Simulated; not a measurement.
NaZnSb:
```cif
data_Na2Sb2Zn2
_chemical_formula_sum 'Na2 Zn2 Sb2'
_space_group_name_H-M_alt 'P4/nmm :1'
_space_group_IT_number 129
_space_group_name_Hall 'P 4ab 2ab -1ab'
_cell_length_a 4.47092
_cell_length_b 4.47092
_cell_length_c 7.50007
_cell_angle_alpha 90.000
_cell_angle_beta 90.000
_cell_angle_gamma 90.000
loop_
_space_group_symop_operation_xyz
  'x, y, z'
  '-y+1/2, x+1/2, z'
  '-x, -y, z'
  'y+1/2, -x+1/2, z'
  'x+1/2, -y+1/2, -z'
  '-y, -x, -z'
  '-x+1/2, y+1/2, -z'
  'y, x, -z'
  '-x+1/2, -y+1/2, -z'
  'y, -x, -z'
  'x+1/2, y+1/2, -z'
  '-y, x, -z'
  '-x, y, z'
  'y+1/2, x+1/2, z'
  'x, -y, z'
  '-y+1/2, -x+1/2, z'
loop_
_atom_site_label
_atom_site_type_symbol
_atom_site_symmetry_multiplicity
_atom_site_Wyckoff_symbol
_atom_site_fract_x
_atom_site_fract_y
_atom_site_fract_z
_atom_site_occupancy
Na1 Na 2 c 0.00000 0.50000 0.34261 1
Zn1 Zn 2 a 0.00000 0.00000 0.00000 1
Sb1 Sb 2 c 0.50000 0.00000 0.22315 1
```

Relaxed with PBE.

Q: Decompose the optical modes at the zone centre into irreducible representations, and say which are infrared and Raman allowed.

A: Point group 4/mmm: Γ_opt = 2A1g + 2A2u + B1g + 3Eg + 2Eu. Infrared: A2u, Eu. Raman: A1g, B1g, Eg.

Q: Assign frequencies (DFPT, PBE in a plane-wave PAW code).

A: Eg 21, Eu 103, B1g 107, A1g 116, Eg 118, A2u 122, Eu 127, A1g 144, Eg 144, A2u 179 cm⁻¹.

Subscripts of B labels follow the axes of the standard setting.

The first step of the workflow began from a Materials Project structure, measured or hypothetical; the Crystallography Open Database files this formula in space group No. 129, but the cells were not matched. Whether it is the stable phase at ambient conditions was not checked. Symmetry was held in the PBE relaxation; of distortions, only those at the zone centre were tested. As this level gives no gap, phonon frequencies hold no LO–TO term and depend on the k-mesh and smearing (Fermi–Dirac, 0.1 eV here). Spin–orbit coupling is left out wherever it is not named.

Potentials: the later of the program's two PAW sets.
